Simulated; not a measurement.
TiPbO$_{3}$ (cubic perovskite, Pm-3m) at seven volumes, r²SCAN (plane waves, PAW), scaled uniformly. One row is withheld.

```csv
V (Å³/atom),P (GPa)
11.094,?
11.460,13.66
11.826,6.27
12.191,-0.01
12.557,-5.34
12.923,-9.88
13.288,-13.73
```

Q: Fit the shown pressures and predict the withheld one.

A: P = (3/2)B₀(x^(7/2) − x^(5/2))[1 + (3/4)(B′ − 4)(x − 1)] with x = (V₀/V)^(2/3). Least squares on the six rows gives V₀ = 12.191 Å³/atom, B₀ = 193 GPa, B′ = 4.43. At V = 11.094, x = 1.0649 and P = 22.44 GPa. The run itself gave 22.35 GPa.

This is a known high-temperature phase of the composition, computed here at zero pressure and temperature. The r²SCAN relaxation kept the symmetry of its start. At this level the phase is dynamically unstable (imaginary phonons). The run is not spin-polarised. Spin–orbit coupling is left out wherever it is not named.

Potentials: the earlier of the program's two PAW sets.
